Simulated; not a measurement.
Input:

Input:
```yaml
crystal:
  lattice:
    - [3.7174640895, 0.0, 0.0]
    - [0.0, 3.7174640895, 0.0]
    - [0.0, 0.0, 4.9572565685]
  atoms:
    - { symbol: N, position: [0.8959956348, 0.8959956348, 0.0] }
    - { symbol: N, position: [0.1040043652, 0.1040043652, 0.0] }
    - { symbol: N, position: [0.6040043652, 0.3959956348, 0.5] }
    - { symbol: N, position: [0.3959956348, 0.6040043652, 0.5] }
kpoints:
  mp_grid: { grid: [8, 8, 6] }
  band_path:
    path:
      - [[0.0, 0.0, 0.0], [0.0, 0.5, 0.0], [0.5, 0.5, 0.0], [0.0, 0.0, 0.0], [0.0, 0.0, 0.5], [0.0, 0.5, 0.5], [0.5, 0.5, 0.5], [0.0, 0.0, 0.5]]  # Γ-X-M-Γ-Z-R-A-Z
      - [[0.0, 0.5, 0.0], [0.0, 0.5, 0.5]]  # X-R
      - [[0.5, 0.5, 0.0], [0.5, 0.5, 0.5]]  # M-A
      - [VBM, CBM]
    npoints: 12
basis: { xc_grid: 2 }
hamiltonian:
  xc: lda
  pseudopotentials: { kind: paw }
scf:
  n_extra_bands: 8
  convergence: { dr2_threshold: 0.0000000001 }
  occupations: { method: fixed }
checkpoint: { write: static.run }
output:
  forces: true
  stress: true
  eigenvalues: true
  cutoff_correction: 700 eV
  dos:
    e_range: [-15.0, 12.0]
    de: 0.05
    nscf_kmesh: { grid: [11, 11, 9] }
    projected: { site_lists: { cell: [N] } }
```

Output (shortened):

```
Pseudopotential: N, paw, valence charge 5
Functional definition: SPW92
Crystal: 4 atoms, lattice volume = 68.507 Å³
Basis set: ecut = 420 eV, 1337 PW (Γ), exchange–correlation on 50×50×72 points (8 copies of the dense FFT grid, shifted against one another)
Bands: 18, of which v1, the nominal top of the filled ones, is band 10 counted from 1 (9 counted from 0)
Symmetry: 16 space group operations
Space group: P42/mnm (ITA 136), of the structure as read, at distance tolerance 4.1e-5 Å
k-points: 60 of 384
SCF iter   1: F=—  HF=-1494.580088 eV  |F-HF|=—  |Δ(HF+E_count)|=         —  Δρ=8.51e-3  dr2=4.41e-2  ethr=1.77e-3  ⟨swp⟩=4.0  Hψ=4493  notcnv=0  defer=343
preconditioner: auto → none
SCF iter   2: F=—  HF=-1494.566932 eV  |F-HF|=—  |Δ(HF+E_count)|=   1.32e-2  Δρ=2.85e-3  dr2=3.11e-3  ethr=2.20e-4  ⟨swp⟩=3.0  Hψ=2162  notcnv=0  defer=358
SCF iter   3: F=—  HF=-1494.566524 eV  |F-HF|=—  |Δ(HF+E_count)|=   4.08e-4  Δρ=8.01e-4  dr2=2.08e-4  ethr=1.55e-5  ⟨swp⟩=2.6  Hψ=1434  notcnv=0  defer=360
SCF iter   4: F=—  HF=-1494.566541 eV  |F-HF|=—  |Δ(HF+E_count)|=   1.77e-5  Δρ=8.46e-5  dr2=2.12e-6  ethr=1.04e-6  ⟨swp⟩=2.0  Hψ=1251  notcnv=0  defer=244
SCF iter   5: F=—  HF=-1494.566546 eV  |F-HF|=—  |Δ(HF+E_count)|=   4.30e-6  Δρ=8.69e-6  dr2=2.61e-8  ethr=1.06e-8  ⟨swp⟩=2.6  Hψ=1464  notcnv=0  defer=234
SCF iter   6: F=-1494.566546 eV  HF=-1494.566546 eV  |F-HF|=4.82e-11  |Δ(HF+E_count)|=   2.62e-8  Δρ=4.49e-7  dr2=7.96e-11  ethr=1.00e-12  ⟨swp⟩=10.4  Hψ=7155  notcnv=0
SCF 1 converged in 6 iterations: F = -1494.566546 eV  dr2 = 7.96e-11
NSCF: frozen V_eff on 40 k-points
NSCF: frozen V_eff on 40 k-points
NSCF: frozen V_eff on 40 k-points
NSCF: frozen V_eff on 40 k-points
NSCF: frozen V_eff on 1 k-points
NSCF: frozen V_eff on 12 k-points
NSCF: frozen V_eff on 10 k-points
NSCF: frozen V_eff on 10 k-points
NSCF: frozen V_eff on 5 k-points
NSCF: frozen V_eff on 124 k-points
NSCF: frozen V_eff on 105 k-points
SCF converged after 6 iterations
Free energy (F): -1494.566546 eV
Harris-Foulkes:  -1494.566546 eV  (|F-HF|=4.82e-11)
Internal energy: -1494.566546 eV  (E = F + TS)
E sigma→0 (E₀):  -1494.566546 eV
Estimated correction to a cutoff of 700 eV: -0.032075 eV
Fermi energy:    -4.135388 eV
--- Per-component energies (eV) ---
  E_band       = -188.325895
  E_kinetic    = 500.282822
  E_local      = -1325.533835  (includes V_loc(G=0)·N_el)
  E_nonlocal   = 198.229989
  E_hartree    = 403.732720
  E_xc         = -225.328575
  E_vxc        = -287.451862  (∫ρ·V_xc dr)
  E_paw        = -472.963383  (= ΣΔE_a)
  E_vpaw       = -81.318988  (= ΣTr[D̂ρ^β])
  E_aug_tail   = 0.000336  (compensation charges beyond the density's cutoff)
  E_ewald      = -573.306796
  E_core_change = 0.320176  (= ΣΔE_core)
  E_smearing   =  0.000000  (= −TS)
  E_closure    =  0.000000  (closes the sum)
  Σ components = -1494.566546   (vs F -1494.566546, Δ=0.00e0)
  [band-id]    e_kinetic+e_local+e_nonlocal+2·e_hartree+e_vxc+e_vpaw+e_augmentation_tail = -188.326098   (vs E_band -188.325895, Δ=-2.03e-4)
--- Forces (eV/Å), atoms counted from 1 ---
  atom   1  N     -0.00007261    -0.00007261     0.00000000
  atom   2  N      0.00007261     0.00007261     0.00000000
  atom   3  N      0.00007261    -0.00007261     0.00000000
  atom   4  N     -0.00007261     0.00007261     0.00000000
  max |Σ_I F_I| component: 8.33e-17 eV/Å
--- Stress (GPa, compression-positive) ---
       -0.010593       0.000000       0.000000
        0.000000      -0.010593       0.000000
        0.000000       0.000000       0.002214
  P = ⅓ Tr σ = -0.0063 GPa (-0.063 kbar)
--- Band table (eV; the first three rows and the last of 60) ---
  k-point 0: bands = ["-22.5960", "-22.4329", "-7.2610", "-7.2610", "-6.8272", "-5.9150", "-5.6897", "-5.6897", "-5.5731", "-4.5946", "2.0404", "3.3334", "3.9690", "3.9690", "7.8832", "9.3926", "10.6726", "15.0441"]
  k-point 1: bands = ["-22.5851", "-22.4437", "-7.2515", "-7.2515", "-6.8149", "-6.1427", "-5.7030", "-5.7030", "-5.3362", "-4.6064", "2.1152", "3.2324", "3.9691", "3.9691", "7.9843", "9.3981", "10.7516", "15.1137"]
  k-point 2: bands = ["-22.5552", "-22.4735", "-7.2322", "-7.2322", "-6.7634", "-6.4297", "-5.7300", "-5.7300", "-5.0289", "-4.6617", "2.3264", "2.9682", "3.9679", "3.9679", "8.2740", "9.1600", "11.3628", "14.5495"]
  k-point 59: bands = ["-22.4442", "-22.4442", "-8.0397", "-8.0397", "-6.5386", "-6.5386", "-6.1196", "-6.1196", "-4.1354", "-4.1354", "3.3532", "3.3532", "4.8713", "4.8713", "8.8850", "8.8850", "11.4309", "11.4309"]
```

Cost: roughly 17 core-seconds on shared cores.

Space group P4_2/mnm. The workflow started from a Materials Project entry (that database holds measured and hypothetical structures alike); the Crystallography Open Database copy checked does not list it. It is not the usual solid phase (space group No. 205). The cell was relaxed with LDA under the symmetry of its start; whether a distortion lowers the energy is not shown. The substance is a gas or liquid at ambient conditions. A crystal of weakly bound molecules computed without a dispersion correction: the cell and the soft elastic constants depend strongly on that.

Potentials: the later of the program's two PAW sets.

The program is a plane-wave DFT code.
